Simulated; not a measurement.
A run. Input:

Input:
```yaml
crystal:
  lattice:
    - [0.0, 2.3075687161, 2.3075687161]
    - [2.3075687161, 0.0, 2.3075687161]
    - [2.3075687161, 2.3075687161, 0.0]
  atoms:
    - { symbol: B, position: [0.0, 0.0, 0.0] }
    - { symbol: As, position: [0.5, 0.5, 0.5] }
kpoints:
  mp_grid: { grid: [15, 15, 15] }
basis: { xc_grid: 2 }
hamiltonian:
  xc: pbe
  pseudopotentials: { paw: { folder: ./paw }, kind: paw }
scf:
  occupations: { method: gaussian, width: 0.05 }
relax:
  f_tol: 0.01
  max_steps: 60
  cell: { stress_tol: 0.015 }
output: { eigenvalues: true }
```

Output (shortened):

```
Pseudopotential: B, paw, valence charge 3
Pseudopotential: As, paw, valence charge 15
Functional definition: PBE
Crystal: 2 atoms, lattice volume = 24.575 Å³
Basis set: ecut = 420 eV, 531 PW (Γ), exchange–correlation on 48×48×48 points (8 copies of the dense FFT grid, shifted against one another)
Bands: 13, of which v1, the nominal top of the filled ones, is band 9 counted from 1 (8 counted from 0)
Symmetry: 48 space group operations
Space group: Fm-3m (ITA 225), of the structure as read, at distance tolerance 2.9e-5 Å
k-points: 120 of 3375
SCF iter   1: F=—  HF=-5010.546502 eV  |F-HF|=—  |Δ(HF+E_count)|=         —  Δρ=5.02e-2  dr2=8.56e-1  ethr=3.10e-3  ⟨swp⟩=5.1  Hψ=8078  notcnv=0
preconditioner: auto → none
SCF iter   2: F=—  HF=-5010.345967 eV  |F-HF|=—  |Δ(HF+E_count)|=   2.01e-1  Δρ=1.97e-2  dr2=1.21e-1  ethr=3.10e-3  ⟨swp⟩=2.0  Hψ=2976  notcnv=0  defer=22
SCF iter   3: F=—  HF=-5010.319124 eV  |F-HF|=—  |Δ(HF+E_count)|=   2.68e-2  Δρ=1.83e-3  dr2=5.45e-4  ethr=6.71e-4  ⟨swp⟩=2.3  Hψ=2326  notcnv=0  defer=22
SCF iter   4: F=—  HF=-5010.319172 eV  |F-HF|=—  |Δ(HF+E_count)|=   4.71e-5  Δρ=6.31e-4  dr2=5.82e-5  ethr=3.03e-6  ⟨swp⟩=2.0  Hψ=2877  notcnv=0  defer=22
SCF iter   5: F=—  HF=-5010.319200 eV  |F-HF|=—  |Δ(HF+E_count)|=   2.86e-5  Δρ=5.93e-5  dr2=4.26e-7  ethr=3.23e-7  ⟨swp⟩=2.0  Hψ=2634  notcnv=0  defer=22
SCF iter   6: F=-5010.319200 eV  HF=-5010.319200 eV  |F-HF|=1.84e-8  |Δ(HF+E_count)|=   3.12e-7  Δρ=1.46e-5  dr2=1.99e-8  ethr=5.56e-10  ⟨swp⟩=5.7  Hψ=7453  notcnv=0
SCF 1 converged in 6 iterations: F = -5010.319200 eV  dr2 = 1.99e-8
relax step   1: F+E_penalty+E_count = -5010.31920048 eV  Δ(F+E_penalty+E_count) = +0.000e0 eV  max|allowed force component| = 0.0 eV/Å  Δτ_max = 0.0000 Å  P = +0.113 GPa  Ω = 24.575 Å³  (6 SCF iters, dr2 threshold 1.00e-7 eV, accepted)
Crystal: 2 atoms, lattice volume = 24.594 Å³
iter 1 solved again at ethr=1.71e-8 eV; its pass at ethr=3.10e-3 eV (dr2=3.08e-6 eV) is discarded
SCF iter   1: F=—  HF=-5010.319199 eV  |F-HF|=—  |Δ(HF+E_count)|=         —  Δρ=9.53e-5  dr2=3.11e-6  ethr=1.71e-8  ⟨swp⟩=2.0  Hψ=9243  notcnv=0
preconditioner: auto → none
SCF iter   2: F=—  HF=-5010.319199 eV  |F-HF|=—  |Δ(HF+E_count)|=   3.80e-7  Δρ=2.41e-5  dr2=1.63e-7  ethr=1.71e-8  ⟨swp⟩=2.0  Hψ=1913  notcnv=0
SCF iter   3: F=-5010.319199 eV  HF=-5010.319199 eV  |F-HF|=5.96e-9  |Δ(HF+E_count)|=   3.12e-8  Δρ=1.06e-5  dr2=2.03e-8  ethr=1.78e-10  ⟨swp⟩=4.7  Hψ=6707  notcnv=0
SCF 2 converged in 3 iterations: F = -5010.319199 eV  dr2 = 2.03e-8
relax step   2: F+E_penalty+E_count = -5010.31919932 eV  Δ(F+E_penalty+E_count) = +1.156e-6 eV  max|allowed force component| = 0.0 eV/Å  Δτ_max = 0.0000 Å  P = +0.011 GPa  Ω = 24.594 Å³  energy of the carried Pulay correction = -8.495e-6 eV  (3 SCF iters, dr2 …
Crystal: 2 atoms, lattice volume = 24.594 Å³
iter 1 solved again at ethr=1.70e-8 eV; its pass at ethr=3.10e-3 eV (dr2=3.06e-6 eV) is discarded
SCF iter   1: F=—  HF=-5010.319205 eV  |F-HF|=—  |Δ(HF+E_count)|=         —  Δρ=1.08e-5  dr2=2.04e-8  ethr=1.70e-8  ⟨swp⟩=3.0  Hψ=12498  notcnv=0
preconditioner: auto → none
SCF iter   2: F=—  HF=-5010.319207 eV  |F-HF|=—  |Δ(HF+E_count)|=   1.87e-6  Δρ=5.40e-6  dr2=4.74e-9  ethr=1.13e-10  ⟨swp⟩=1.6  Hψ=1923  notcnv=0
SCF iter   3: F=—  HF=-5010.319207 eV  |F-HF|=—  |Δ(HF+E_count)|=   2.56e-9  Δρ=1.41e-6  dr2=7.05e-10  ethr=2.63e-11  ⟨swp⟩=2.1  Hψ=1911  notcnv=0
SCF iter   4: F=—  HF=-5010.319207 eV  |F-HF|=—  |Δ(HF+E_count)|=  2.35e-10  Δρ=2.08e-7  dr2=4.20e-12  ethr=3.92e-12  ⟨swp⟩=2.7  Hψ=2467  notcnv=0
SCF iter   5: F=-5010.319207 eV  HF=-5010.319207 eV  |F-HF|=0.00e0  |Δ(HF+E_count)|=  5.46e-12  Δρ=4.06e-8  dr2=1.32e-13  ethr=1.00e-12  ⟨swp⟩=4.2  Hψ=5270  notcnv=0
SCF 3 converged in 5 iterations: F = -5010.319207 eV  dr2 = 1.32e-13
relax step   3: F+E_penalty+E_count = -5010.31920714 eV  Δ(F+E_penalty+E_count) = -7.820e-6 eV  max|allowed force component| = 0.0 eV/Å  Δτ_max = 0.0000 Å  P = +0.011 GPa  Ω = 24.594 Å³  stress off target by 1.10e-2 GPa  SCF on the basis re-selected at this …
basis re-selected at this cell: Δ(F+E_penalty+E_count) = -7.820e-6 eV, ΔP = +0.000 GPa vs the last step
the relaxation is at rest under the 48 symmetry operations that the run kept from its start: a minimum is not shown …
SCF converged after 5 iterations
Stability not checked: this state was not tested for a lower state beside it, because too few of the mixer's solves of this state at the end of the SCF gave a …
Free energy (F): -5010.319207 eV
Harris-Foulkes:  -5010.319207 eV  (|F-HF|=0.00e0)
Internal energy: -5010.318483 eV  (E = F + TS)
E sigma→0 (E₀):  -5010.318845 eV
Entropy (-TS):   -0.000724 eV (-0.362 meV/atom)
Fermi energy:    12.320352 eV
--- Per-component energies (eV) ---
  E_band       = -188.558365
  E_kinetic    = 142.171938
  E_local      = -1777.409961  (includes V_loc(G=0)·N_el)
  E_nonlocal   = -382.720578
  E_hartree    = 1028.510695
  E_xc         = -102.302409
  E_vxc        = -111.325354  (∫ρ·V_xc dr)
  E_paw        = -2092.330755  (= ΣΔE_a)
  E_vpaw       = -116.295794  (= ΣTr[D̂ρ^β])
  E_aug_tail   = -0.000004  (compensation charges beyond the density's cutoff)
  E_ewald      = -1826.237408
  E_smearing   = -0.000724  (= −TS)
  E_closure    = 0.000000  (closes the sum)
  Σ components = -5010.319207   (vs F -5010.319207, Δ=0.00e0)
  [band-id]    e_kinetic+e_local+e_nonlocal+2·e_hartree+e_vxc+e_vpaw+e_augmentation_tail = -188.558363   (vs E_band -188.558365, Δ=2.06e-6)
--- Forces (eV/Å), atoms counted from 1 ---
  atom   1  B      0.00000000     0.00000000     0.00000000
  atom   2  As     0.00000000     0.00000000     0.00000000
  max |Σ_I F_I| component: 0.0 eV/Å
--- Stress (GPa, compression-positive) ---
        0.011009       0.000000       0.000000
        0.000000       0.011009       0.000000
        0.000000       0.000000       0.011009
  P = ⅓ Tr σ = 0.0110 GPa (0.110 kbar)
--- Band table (eV; the first three rows and the last of 120) ---
  k-point 0: bands = ["-23.7055", "-23.7055", "-23.7055", "-23.7038", "-23.7038", "-3.5419", "12.3164", "12.3164", "12.3164", "15.7483", "19.9851", "19.9851", "19.9851"]
  k-point 1: bands = ["-23.7054", "-23.7052", "-23.7052", "-23.7038", "-23.7038", "-3.4573", "11.6479", "12.3093", "12.3093", "16.1055", "19.5390", "19.5390", "19.8427"]
  k-point 2: bands = ["-23.7053", "-23.7053", "-23.7050", "-23.7026", "-23.7026", "-3.2042", "10.2162", "12.2999", "12.2999", "16.5975", "18.5531", "18.5531", "19.4786"]
  k-point 119: bands = ["-23.7112", "-23.7016", "-23.7005", "-23.6986", "-23.6872", "2.0046", "5.1810", "5.8560", "6.6343", "15.1069", "16.8255", "21.3033", "22.2765"]
--- Relaxed structure (2 steps of the walk, 2 accepted, 1 SCFs on fresh bases) ---
  F+E_penalty+E_count = -5010.31920714 eV   max|allowed force component| = 0.0 eV/Å   (the final SCF, on the basis selected at the relaxed cell)
  cell:  # Å, volume = 24.5941 Å³
    - [0.0, 2.3081651195193085, 2.3081651195193085]
    - [2.3081651195193085, 0.0, 2.3081651195193085]
    - [2.3081651195193085, 2.3081651195193085, 0.0]
  atoms:
    - { symbol: B, position: [0.0, 0.0, 0.0] }
    - { symbol: As, position: [0.5, 0.5, 0.5] }
```

Cost: roughly 12 core-seconds on shared cores.

The start of the workflow was typed in or built on a structure type; neither database checked (COD, Materials Project) lists it. It is not the phase usual at ambient conditions (space group No. 216). The PBE relaxation kept the symmetry of its start; whether a distortion lowers the energy is not shown. Its formation energy is positive at this level, so the cell may be metastable or incomplete. Spin–orbit coupling is left out wherever it is not named.

Potentials: the earlier of the program's two PAW sets.

The program is a plane-wave DFT code.
